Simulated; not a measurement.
Data:

SmB6:
```xyz
7
Lattice="4.1457 0.0000 0.0000 0.0000 4.1457 0.0000 0.0000 0.0000 4.1457" Properties=species:S:1:pos:R:3 pbc="T T T"
Sm     0.0000     0.0000     0.0000
B      0.8336     2.0728     2.0728
B      3.3120     2.0728     2.0728
B      2.0728     0.8336     2.0728
B      2.0728     3.3120     2.0728
B      2.0728     2.0728     0.8336
B      2.0728     2.0728     3.3120
```
The run started spin-polarised and ended ferromagnetic, with the moment on Sm.

This is the r²SCAN-relaxed structure.

Question: All from plane-wave PAW r²SCAN, unless another level is named. Estimate the electronic character.

Answer: metallic (no gap) in this ferromagnetic r²SCAN state. Real SmB6 is a Kondo insulator: at low temperature it has a small bulk gap and, at ambient pressure, no magnetic order, which this calculation does not reproduce.

Question: Next, the density of states at the Fermi level?

Answer: 0.59 states/eV per atom (mean over ±0.08 eV).

Space group Pm-3m. The workflow started from a Materials Project entry (that database holds measured and hypothetical structures alike); the Crystallography Open Database files this formula in space group No. 221, but the cells were not matched. Its standing as an ambient phase is unchecked. Symmetry was held in the r²SCAN relaxation; its stability against distortions is not shown here. Magnetic state: ferromagnetic, the only order run, not a proven ground state. The cell computed holds one magnetic atom, so no antiferromagnetic order was within reach. Caveat: open 4f shells can settle in a state that is not the lowest. Other orbital occupations within this spin state were not tried. No Hubbard U is applied. Scalar-relativistic: spin–orbit coupling is off unless named, which matters more the heavier the elements.

Potentials: the later of the program's two PAW sets.
